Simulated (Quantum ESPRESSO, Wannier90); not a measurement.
**Wannier functions of SiO2 (I-42d)**

Structure: Materials Project mp-546794, symmetrised, not relaxed again. Not found in the COD (Crystallography Open Database) copy used, which has the formula in other groups; not checked further. Level: PBE, no spin polarisation, no spin-orbit coupling; pw.x of Quantum ESPRESSO at 68 Ry with PseudoDojo potentials, 6×6×6 k-points, Wannier90. Density: 8×8×8 mesh, cold smearing 0.01 Ry.

On the energy scale of pw.x, whose zero is arbitrary, the valence-band maximum lies at 0.77 eV.

Input w.win:

```
num_bands = 16
num_wann = 16
exclude_bands = 17-37
num_iter = 800
conv_tol = 1.0e-6
conv_window = 4
num_cg_steps = 100
write_hr = true
write_u_matrices = true
begin projections
f=0.0281,-0.2310,-0.3484:s
f=-0.3624,0.0245,0.3518:s
f=-0.1603,-0.2949,-0.2619:s
f=-0.2683,0.3277,-0.1130:s
f=0.4305,-0.3842,-0.0758:s
f=0.3238,-0.0033,0.3110:s
f=-0.1756,0.3114,0.2155:s
f=0.1989,-0.3151,0.3958:s
f=0.0641,-0.1325,0.3782:s
f=0.1375,-0.0249,-0.2545:s
f=-0.2712,0.3013,-0.1333:s
f=0.1935,-0.0041,0.2185:s
f=-0.2242,-0.1010,-0.4558:s
f=-0.0698,0.4142,0.2138:s
f=-0.3768,-0.0386,-0.4830:s
f=0.1689,-0.3183,-0.4898:s
end projections
begin unit_cell_cart
ang
    4.9545800000    0.0000000000    0.0000000000
    0.0000000000    4.9545800000    0.0000000000
   -2.4772900000   -2.4772900000    3.6556700000
end unit_cell_cart
begin atoms_frac
Si   0.0000000000  0.0000000000  0.0000000000
Si   0.2500000000 -0.2500000000  0.5000000000
O    0.2217900000  0.3750000000  0.2500000000
O    0.1250000000 -0.2217900000 -0.2500000000
O    0.0282100000 -0.1250000000  0.2500000000
O   -0.3750000000 -0.0282100000 -0.2500000000
end atoms_frac
mp_grid = 6 6 6
begin kpoints
0.0000000000 0.0000000000 0.0000000000
0.0000000000 0.0000000000 0.1666666667
0.0000000000 0.0000000000 0.3333333333
... (213 more lines: the 6x6x6 mesh through Gamma)
end kpoints
```

Input of pw2wannier90.x that gives the overlap and projection files (equivalent; here they were cut from one run over all bands):

```
&inputpp
  outdir = './out'
  prefix = 'pwscf'
  seedname = 'w'
  write_amn = .true.
  write_mmn = .true.
/
```

Output w.wout (banner and timings cut):

```
                                    ------
                                    SYSTEM
                                    ------

                              Lattice Vectors (Ang)
                    a_1     4.954580   0.000000   0.000000
                    a_2     0.000000   4.954580   0.000000
                    a_3    -2.477290  -2.477290   3.655670

                   Unit Cell Volume:      89.73889  (Ang^3)

                        Reciprocal-Space Vectors (Ang^-1)
                    b_1     1.268157  -0.000000   0.859375
                    b_2    -0.000000   1.268157   0.859375
                    b_3     0.000000   0.000000   1.718751

 *----------------------------------------------------------------------------*
 |   Site       Fractional Coordinate          Cartesian Coordinate (Ang)     |
 +----------------------------------------------------------------------------+
 | si   1   0.00000   0.00000   0.00000   |    0.00000   0.00000   0.00000    |
 | si   2   0.25000  -0.25000   0.50000   |    0.00000  -2.47729   1.82784    |
 | o    1   0.22179   0.37500   0.25000   |    0.47955   1.23864   0.91392    |
 | o    2   0.12500  -0.22179  -0.25000   |    1.23864  -0.47955  -0.91392    |
 | o    3   0.02821  -0.12500   0.25000   |   -0.47955  -1.23864   0.91392    |
 | o    4  -0.37500  -0.02821  -0.25000   |   -1.23864   0.47955  -0.91392    |
 *----------------------------------------------------------------------------*
                                ------------
                                K-POINT GRID
                                ------------

             Grid size =  6 x  6 x  6      Total points =  216

 *---------------------------------- MAIN ------------------------------------*
 |  Number of Wannier Functions               :                16             |
 |  Number of Objective Wannier Functions     :                16             |
 |  Number of input Bloch states              :                16             |
 |  Output verbosity (1=low, 5=high)          :                 1             |
 |  Timing Level (1=low, 5=high)              :                 1             |
 |  Optimisation (0=memory, 3=speed)          :                 3             |
 |  Length Unit                               :               Ang             |
 |  Post-processing setup (write *.nnkp)      :                 F             |
 |  Using Gamma-only branch of algorithms     :                 F             |
 *----------------------------------------------------------------------------*
 *------------------------------- WANNIERISE ---------------------------------*
 |  Total number of iterations                :               800             |
 |  Number of CG steps before reset           :               100             |
 |  Trial step length for line search         :             2.000             |
 |  Convergence tolerence                     :         0.100E-05             |
 |  Convergence window                        :                 4             |
 |  Iterations between writing output         :                 1             |
 |  Iterations between backing up to disk     :               100             |
 |  Write r^2_nm to file                      :                 F             |
 |  Write xyz WF centres to file              :                 F             |
 |  Write on-site energies <0n|H|0n> to file  :                 F             |
 |  Use guiding centre to control phases      :                 F             |
 |  Use phases for initial projections        :                 F             |
 *----------------------------------------------------------------------------*
 *-------------------------------- PLOTTING ----------------------------------*
 |  Plotting Hamiltonian in WF basis          :                 T             |
 *----------------------------------------------------------------------------*

       ... (k-mesh section left out)

 Starting a new Wannier90 calculation ...

 Reading overlaps from w.mmn

 Reading projections from w.amn

 *------------------------------- WANNIERISE ---------------------------------*
 +--------------------------------------------------------------------+<-- CONV
 | Iter  Delta Spread     RMS Gradient      Spread (Ang^2)            |<-- CONV
 +--------------------------------------------------------------------+<-- CONV

 ------------------------------------------------------------------------------
 Initial State
  WF centre and spread    1  (  0.879600, -0.434982, -1.094546 )     1.75463606
  WF centre and spread    2  ( -2.719470, -0.408386,  1.127584 )    10.14627907
  WF centre and spread    3  ( -0.338801, -0.499725, -0.466162 )     3.54266302
  WF centre and spread    4  ( -0.979202,  3.102405,  0.362536 )    16.45131814
  WF centre and spread    5  (  1.335426, -0.756228, -0.573182 )     4.03757875
  WF centre and spread    6  ( -0.564335, -1.107291,  0.886601 )     6.60811385
  WF centre and spread    7  ( -0.745923,  0.537552,  0.230621 )     5.24800996
  WF centre and spread    8  (  0.276206, -2.919711,  1.229397 )     2.44158282
  WF centre and spread    9  ( -0.605096, -1.519069,  1.190954 )     0.92221808
  WF centre and spread   10  (  1.250345, -0.066364, -0.766695 )     1.86368677
  WF centre and spread   11  ( -1.025952,  1.647480, -0.234282 )    15.60921916
  WF centre and spread   12  ( -0.319959, -0.698537,  0.659509 )     2.84487032
  WF centre and spread   13  ( -0.861598,  0.226942, -0.868819 )     4.93168480
  WF centre and spread   14  (  0.093332,  1.216776,  0.834177 )     1.83407975
  WF centre and spread   15  ( -1.292571,  0.601765, -1.276510 )     2.73832406
  WF centre and spread   16  (  1.443363, -0.544677, -1.136009 )     2.67068142
  Sum of centres and spreads ( -4.174633, -1.622049,  0.105174 )    83.64494602

      0     0.836E+02     0.0000000000       83.6449459918  <-- CONV
        O_D=      9.3207790 O_OD=     66.5751120 O_TOT=     83.6449460 <-- SPRD
 ------------------------------------------------------------------------------
      1    -0.984E+00     6.0313283249       82.6607746939  <-- CONV
        O_D=      8.6612745 O_OD=     66.2504453 O_TOT=     82.6607747 <-- SPRD
      2    -0.516E+01     4.1540650278       77.5041474617  <-- CONV
        O_D=      7.2444927 O_OD=     62.5105998 O_TOT=     77.5041475 <-- SPRD
      3    -0.245E+01     7.0351041308       75.0544527425  <-- CONV
        O_D=      6.2333902 O_OD=     61.0720075 O_TOT=     75.0544527 <-- SPRD
      4    -0.358E+01     4.1502959940       71.4757737450  <-- CONV
        O_D=      5.2108494 O_OD=     58.5158694 O_TOT=     71.4757737 <-- SPRD
      5    -0.105E+02     2.9478072497       60.9973497577  <-- CONV
        O_D=      4.6880511 O_OD=     48.5602437 O_TOT=     60.9973498 <-- SPRD
       ... (lines left out)
    100    -0.654E-02     1.6724356835       12.3280586829  <-- CONV
        O_D=      0.0376368 O_OD=      4.5413669 O_TOT=     12.3280587 <-- SPRD
       ... (lines left out)
    200    -0.145E-02     0.0417834947        9.6806406523  <-- CONV
        O_D=      0.0005085 O_OD=      1.9310771 O_TOT=      9.6806407 <-- SPRD
       ... (lines left out)
    300    -0.482E-03     0.0178313353        9.5451181991  <-- CONV
        O_D=      0.0003047 O_OD=      1.7957585 O_TOT=      9.5451182 <-- SPRD
       ... (lines left out)
    400    -0.880E-05     0.0025097764        9.5184425591  <-- CONV
        O_D=      0.0002582 O_OD=      1.7691294 O_TOT=      9.5184426 <-- SPRD
       ... (lines left out)
    456    -0.577E-06     0.0007434211        9.5179861962  <-- CONV
        O_D=      0.0002566 O_OD=      1.7686747 O_TOT=      9.5179862 <-- SPRD
    457    -0.436E-06     0.0006367350        9.5179857599  <-- CONV
        O_D=      0.0002566 O_OD=      1.7686742 O_TOT=      9.5179858 <-- SPRD
    458    -0.331E-06     0.0005610518        9.5179854293  <-- CONV
        O_D=      0.0002566 O_OD=      1.7686739 O_TOT=      9.5179854 <-- SPRD
             <<<     Delta < 1.000E-06  over  4 iterations     >>>
             <<< Wannierisation convergence criteria satisfied >>>
 Final State
  WF centre and spread    1  (  1.086275, -0.624988, -1.108720 )     0.64016316
  WF centre and spread    2  ( -4.330085,  1.085072,  1.107939 )     0.64040116
  WF centre and spread    3  ( -0.969440,  0.243266, -0.709804 )     0.54997908
  WF centre and spread    4  ( -0.625660,  3.563803,  0.719449 )     0.64006983
  WF centre and spread    5  (  1.392259, -0.624061, -0.719268 )     0.64022220
  WF centre and spread    6  ( -0.245467, -1.508071,  1.121200 )     0.54901624
  WF centre and spread    7  (  0.624521,  1.391395,  0.718932 )     0.64013896
  WF centre and spread    8  (  0.245330, -3.447135,  1.121587 )     0.54926004
  WF centre and spread    9  ( -0.623320, -1.084534,  1.108313 )     0.64064418
  WF centre and spread   10  (  0.969520, -0.245195, -0.706916 )     0.54934312
  WF centre and spread   11  ( -1.390766,  0.622785, -0.716618 )     0.63999367
  WF centre and spread   12  ( -0.243801, -0.971193,  0.706705 )     0.54973091
  WF centre and spread   13  ( -1.086531,  0.626230, -1.107281 )     0.64048891
  WF centre and spread   14  (  0.243905,  0.970669,  0.707212 )     0.54970364
  WF centre and spread   15  ( -1.507857,  0.245981, -1.121965 )     0.54906927
  WF centre and spread   16  (  1.506527, -0.244008, -1.120770 )     0.54976110
  Sum of centres and spreads ( -4.954592,  0.000018, -0.000004 )     9.51798546

         Spreads (Ang^2)       Omega I      =     7.749054985
        ================       Omega D      =     0.000256573
                               Omega OD     =     1.768673872
    Final Spread (Ang^2)       Omega Total  =     9.517985429
```
